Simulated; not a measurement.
Monolayer Mo2H2NO2 (M2XT2 MXene (fcc sites)-type, P-3m1 in the vacuum cell, 7 atoms) under equal strain ε along x and y, atoms relaxed, DFT-PBE with PAW potentials. Strained cells keep size and symmetry, so buckling is not allowed; words on stability below refer to the unstrained layer.

```tsv
ε (%)	tension xx (N/m)
-4	?
-2	-8.86
0	0.00
2	6.42
4	11.23
```

Q: Fit the shown tensions and predict the withheld one.

A: A parabola gives σ = -0.12 + 384.1ε + (-2531)ε² N/m, whose slope estimates C11 + C12. At ε = -0.04 that is -19.53 N/m. The run itself gave -20.27 N/m.

The layer was typed in or built on a layer type; whether it exists free-standing was not checked. The cell was relaxed with PBE under the symmetry of its start; whether a distortion lowers the energy is not shown. The workflow began spin-polarised and lost its moments. No Hubbard U is applied.

Potentials: the later of the program's two PAW sets.
